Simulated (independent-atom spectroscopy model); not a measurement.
Simulated without chemical shifts from Dirac-Slater cross sections, dipole angular factors and TPP-2M paths; analyser transmission is flat. The TPP-2M gap parameter is set to 0, which shortens the paths if the solid is an insulator. At this photon energy non-dipole terms are ignored and TPP-2M is extrapolated. Listed are full shells bound by more than 14 eV, with kinetic energy above 150 eV and area above 1 % of the strongest (a doublet is listed only if both partners pass the cuts on binding and kinetic energy, and then whole if its stronger partner passes 1 %); Auger lines and the 2s levels of N, O and F are left out, and shallow levels are bands in real solids. Conditions: photon energy 2984.3 eV, 54.7° between source and analyser; density 3.46 g/cm³.

Task: Every element of the compound shows at least one peak. Which elements are present, and in what ratio?

| binding energy (eV) | relative intensity |
| --- | --- |
| 37.2 | 8.6 |
| 66.3 | 7.8 |
| 512.1 | 42.7 |
| 519.8 | 22.2 |
| 626.7 | 46.9 |
| 685.4 | 100.0 |

In this model the signal per atom, relative to the largest, is 1.00 for the peak at 626.7, 0.710 for the peak at 685.4.

Result: VF₃. Assignments: 37.2 V 3p, 66.3 V 3s, 512.1 V 2p3/2, 519.8 V 2p1/2, 626.7 V 2s, 685.4 F 1s. Intensity over signal per atom gives V 46.9/1.00 ≈ 47, F 100.0/0.710 ≈ 140, in the ratio 1 : 3.
